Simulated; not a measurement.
Magnetic orders of NiAu3

Computed with DFT r2SCAN, scalar-relativistic, plane waves, PAW.

```
CELL_PARAMETERS angstrom
4.02817 0.00000 0.00000
0.00000 4.02817 0.00000
0.00000 0.00000 4.02817
ATOMIC_POSITIONS crystal
Ni 0.00000 0.00000 0.00000
Au 0.50000 0.00000 0.50000
Au 0.00000 0.50000 0.50000
Au 0.50000 0.50000 0.00000
```

```
plane-wave cutoff                               : 500 eV
Γ-centred k-mesh                                : 10×10×10
occupation rule                                 : Gaussian smearing, 0.1 eV
list of starting moments (μB, in atom order)    : 3.5 0 0 0
check for lower electronic states after the SCF : off
```

All runs keep this geometry, which isn't relaxed for the lowest state (largest force there 0.000 eV/Å, pressure -5.0 GPa) and needn't be a stable compound; relaxing each order can shift differences of a few meV. r2SCAN tends to overstate moments in metals, so a weak moment here may be absent in the real material. Site moments are spin moments in atom-centred spheres that scale with the neighbour distance. The states are those that the runs reached from these starts; a lower one can exist. No antiferromagnetic start is among these.

Problem. Order the starts by the energy of the state that they reach, lowest first.
A. no spin
B. large parallel starting moments

Solution. B (0.00 meV/atom), A (0.48 meV/atom).

| start | ends | energy above lowest (meV/atom) | site moments (μB) | gap on mesh (eV) | P (GPa) |
| --- | --- | --- | --- | --- | --- |
| no spin | non-magnetic | 0.48 | none over 0.05 | metal | -5.2 |
| large parallel starting moments | ferromagnetic | 0.00 | Ni +0.36 | metal | -5.0 |

Cost: 2 runs of about 4.4 core-minutes in all, on Arm Neoverse N1 (shared hosts).